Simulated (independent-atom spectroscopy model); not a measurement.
Angle-resolved photoemission from 9.1 nm GaP on SrTiO₃

Model calculation of the angle-resolved photoelectron peak ratio of a uniform film on a substrate, with effective attenuation lengths from TPP-2M inelastic mean free paths (nominal band gaps) corrected for elastic scattering by the single-scattering albedo, Dirac-Hartree-Slater cross sections, magic-angle geometry in the dipole approximation. Angles are from the surface normal. Film GaP (4.02 g/cm³) on SrTiO₃ (5.12 g/cm³), photon energy 9251.7 eV, peaks P 1s (film) and Ti 1s (substrate).

Attenuation lengths: 10.7 nm for the film peak in the film, 6.83 nm for the substrate peak in the film and 5.83 nm in the substrate.

The ratio is R = R∞·[1 − exp(−d/(L_f cos θ))]/exp(−d/(L_s cos θ)), with L_f and L_s the first two lengths and R∞ = 0.6367 the ratio of the bulk signals, which holds the third.

```tsv
emission angle (°)	film/substrate ratio
0	1.39
10	1.43
20	1.57
30	1.86
40	2.44
45	2.94
50	3.72
55	5.04
```
